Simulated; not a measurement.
The relaxed structure here is a generated cell of BeRh: the first start was made by placing the elements on the sites of a structure type, and the end was not matched to a known phase here, so it may be hypothetical.

The end point of a relaxation of BeRh. Computed with PBEsol (plane waves to 420 eV, PAW, scalar-relativistic).

```xyz
12
Lattice="3.7387 0.0000 0.0000 -1.8693 3.2378 0.0000 0.0000 0.0000 11.4119" Properties=species:S:1:pos:R:3 pbc="T T T"
Be     0.0000     0.0000     6.4735
Be     0.0000     0.0000     0.7676
Be     1.8693     1.0793     3.7511
Be     0.0000     2.1585     9.4570
Be     1.8693     1.0793     8.3513
Be     0.0000     2.1585     2.6453
Rh     0.0000     0.0000     3.8427
Rh     0.0000     0.0000     9.5486
Rh     1.8693     1.0793     1.6950
Rh     0.0000     2.1585     7.4010
Rh     1.8693     1.0793     5.8278
Rh     0.0000     2.1585     0.1219
```

Problem. Determine the symmetry and give the standard cell with its independent sites.

Solution. Space group P6₃mc (No. 186); a = b = 3.7387 Å, c = 11.4119 Å, α = β = 90.00°, γ = 120.00°

```csv
atom,site,symmetry,x,y,z
Be,2a,3m.,0.0000,0.0000,0.0673
Be,2b,3m.,0.6667,0.3333,0.3287
Be,2b,3m.,0.3333,0.6667,0.2318
Rh,2a,3m.,0.0000,0.0000,0.3367
Rh,2b,3m.,0.6667,0.3333,0.1485
Rh,2b,3m.,0.3333,0.6667,0.0107
```

Problem. Give the shortest distances between elements (the closest pairs, up to four, under 3.6 Å).

Solution. Be–Rh 2.06 Å; Be–Be 2.43 Å; Rh–Rh 2.67 Å.

```json
{
 "volume_per_atom": "11.51 Å³",
 "band_gap": "zero (metallic)",
 "Density of states at the Fermi level": "about 0.45 states/eV/atom (0.05 eV Fermi–Dirac broadening, 12×12×4 k-mesh)"
}
```

No spin polarisation in the result.

The run could not lose the symmetry of its start, so the end can be a saddle point.
